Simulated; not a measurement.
An input:

Input:
```yaml
crystal:
  lattice:
    - [0.0, 4.0127878879, 4.0127878879]
    - [4.0127878879, 0.0, 4.0127878879]
    - [4.0127878879, 4.0127878879, 0.0]
  atoms:
    - { symbol: Bi, position: [0.0, 0.0, 0.0] }
    - { symbol: Bi, position: [0.25, 0.25, 0.25] }
    - { symbol: Au, position: [0.625, 0.625, 0.125] }
    - { symbol: Au, position: [0.625, 0.125, 0.625] }
    - { symbol: Au, position: [0.625, 0.625, 0.625] }
    - { symbol: Au, position: [0.125, 0.625, 0.625] }
kpoints:
  mp_grid: { grid: [9, 9, 9] }
  band_path:
    path:
      - [[0.0, 0.0, 0.0], [0.5, 0.0, 0.5], [0.625, 0.25, 0.625]]  # Γ-X-U
      - [[0.375, 0.375, 0.75], [0.0, 0.0, 0.0], [0.5, 0.5, 0.5], [0.5, 0.25, 0.75], [0.5, 0.0, 0.5]]  # K-Γ-L-W-X
    npoints: 18
hamiltonian:
  xc: r2scan
  pseudopotentials: { kind: paw }
scf:
  n_extra_bands: 12
  convergence: { dr2_threshold: 0.0000000001 }
  occupations: { method: gaussian, width: 0.1 }
checkpoint: { write: metal.run }
output:
  forces: true
  stress: true
  eigenvalues: true
  cutoff_correction: 700 eV
  dos:
    e_range: [-15.0, 12.0]
    de: 0.05
    nscf_kmesh: { grid: [14, 14, 14] }
    projected: { site_lists: { cell: [Au, Bi] } }
```

Problem. How many symmetry operations and irreducible k-points will the run report?

Solution. 48 operations, 35 of 729 k-points.

Problem. With a cutoff of 500 eV, how many plane waves at Γ?

Solution. 3287.

It took very roughly 3 core-minutes on shared server cores.

Space group Fd-3m (cubic Laves (MgCu2 type)). The first step of the workflow began from a Materials Project structure, measured or hypothetical; the Crystallography Open Database files this formula in space group No. 227, but the cells were not matched. Its standing as an ambient phase is unchecked. The r²SCAN relaxation kept the symmetry of its start; its stability against distortions is not shown here. Spin–orbit coupling is left out wherever it is not named.

Potentials: the later of the program's two PAW sets.

The program is a plane-wave DFT code.
